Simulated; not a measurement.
Input:

Ba$_{3}$PbO:
```yaml
crystal:
  lattice:
    - [5.48929, 0.00000, 0.00000]
    - [0.00000, 5.48929, 0.00000]
    - [0.00000, 0.00000, 5.48929]
  atoms:
    - { symbol: Pb, position: [0.00000, 0.00000, 0.00000] }
    - { symbol: Ba, position: [0.00000, 0.50000, 0.50000] }
    - { symbol: Ba, position: [0.50000, 0.00000, 0.50000] }
    - { symbol: Ba, position: [0.50000, 0.50000, 0.00000] }
    - { symbol: O, position: [0.50000, 0.50000, 0.50000] }
```

This is the r²SCAN-relaxed structure.

**Question.** All from DFT-r²SCAN with PAW potentials, unless another level is named. Give the electronic character.

**Answer.** no gap, with almost no states at the Fermi level (zero-gap or semimetallic).

**Question.** Predict the formation energy from the elements (no fitted shifts).

**Answer.** -1.60 eV/atom.

Space group Pm-3m (anti-perovskite). The workflow started from an entry of the Crystallography Open Database (COD). Its standing as an ambient phase is unchecked. The cell was relaxed with r²SCAN under the symmetry of its start; its stability against distortions is not shown here. A small band overlap can be real or an error of a semilocal functional. The references are the lowest solids computed at this level, not always the standard phases (solids in place of the gases). Spin–orbit coupling is left out, though with Pb it can change the bands near the Fermi level.

Potentials: the later of the program's two PAW sets.
